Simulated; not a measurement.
Crystals of one structure type (rock salt) and one family of elements, relaxed and computed with r²SCAN (plane waves, PAW).

```tsv
crystal	V (Å³/atom)	gap (eV)
NaF	12.12	7.28
KF	18.80	?
NaCl	22.04	5.97
KCl	31.15	5.83
NaI	33.71	4.45
KBr	36.08	5.07
RbBr	41.53	4.89
```

Fit a straight line to E_g against V and predict the withheld value.

Least squares on the 6 shown rows: E_g = -0.086 × V + (8.113), with a scatter of 0.40. For KF this gives 6.50. The run itself gave 6.91, higher than the line by slightly more than the scatter.

All cells were relaxed under the symmetry of their starts (and spin orders); stability against distortions was not tested throughout. Scalar-relativistic: spin–orbit coupling is off unless named, which matters more the heavier the elements.

Potentials: the later of the program's two PAW sets.
